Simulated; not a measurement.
**Question.** Each is relaxed and computed with plane-wave PAW LDA. Which alone has a direct gap?
A) CuI, zinc blende
B) BN, zinc blende
C) BeSe, zinc blende
D) AlP, zinc blende

**Answer.** A, CuI, zinc blende. CuI: gap 1.23 eV (direct); BeSe: gap 2.40 eV (indirect); AlP: gap 1.42 eV (indirect); BN: gap 4.39 eV (indirect). All cells were relaxed under the symmetry of their starts (and spin orders); stability against distortions was not tested throughout. Rows with no word on spin ran without spin polarisation. Scalar-relativistic: spin–orbit coupling is off unless named, which matters more the heavier the elements.

Potentials: the earlier of the program's two PAW sets. The files were generated under PBE; for other functionals the program regenerates the frozen cores, and for LDA and PBEsol the local potential too.
